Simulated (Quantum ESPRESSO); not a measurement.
## Sr$_{2}$MgMoO$_{6}$: field gradients at the nuclei

```xyz
10
Lattice="0.0000 4.0015 4.0015 4.0015 0.0000 4.0015 4.0015 4.0015 0.0000" Properties=species:S:1:pos:R:3 pbc="T T T"
Sr     2.0008     2.0008     2.0008
Sr     6.0023     6.0023     6.0023
Mg     4.0015     4.0015     4.0015
Mo     0.0000     0.0000     0.0000
O      1.9426     4.0015     4.0015
O      6.0604     4.0015     4.0015
O      4.0015     1.9426     4.0015
O      4.0015     6.0604     4.0015
O      4.0015     4.0015     1.9426
O      4.0015     4.0015     6.0604
```
Geometry: a computed entry of the Materials Project; it was not checked against measured cells. It is Sr2MgMoO6 in Fm-3m; whether this form has been observed was not checked. Stability against distortions was not tested. Forces on the atoms reach 0.62 eV/Å at this level. The run has no spin polarisation.

Convention: |Vzz| is the largest principal value, η_Q = (Vxx − Vyy)/Vzz, |C_Q| = |eQVzz/h|. Cores are frozen. Against all-electron runs on small test molecules, this scheme's |Vzz| missed by −2 to +6 % on O. Static lattice: thermal averaging is not included.

Quadrupole moments taken as inputs (sizes, barn, from the tables of PySCF and pymatgen): ⁸⁷Sr 0.305, ²⁵Mg 0.199, ⁹⁵Mo 0.022, ¹⁷O 0.0256.

Problem. What do the calculations give at each independent site (field gradients by a PBE PAW density (pw.x of a modified build of Quantum ESPRESSO, JTH datasets) with the all-electron reconstruction of Petrilli and co-workers, 22.5 Ha, k-mesh 5×5×5 through Γ)?

Solution. 
```tsv
site	site symmetry	Vzz (a.u.)	η_Q	∣C_Q∣ (MHz)
Sr (atoms 1, 2)	-43m	0	–	0 (⁸⁷Sr)
Mg (atom 3)	m-3m	0	–	0 (²⁵Mg)
Mo (atom 4)	m-3m	0	–	0 (⁹⁵Mo)
O (atoms 5, 6, 7, 8, 9, 10)	4mm	0.028	0.00	0.17 (¹⁷O)
```
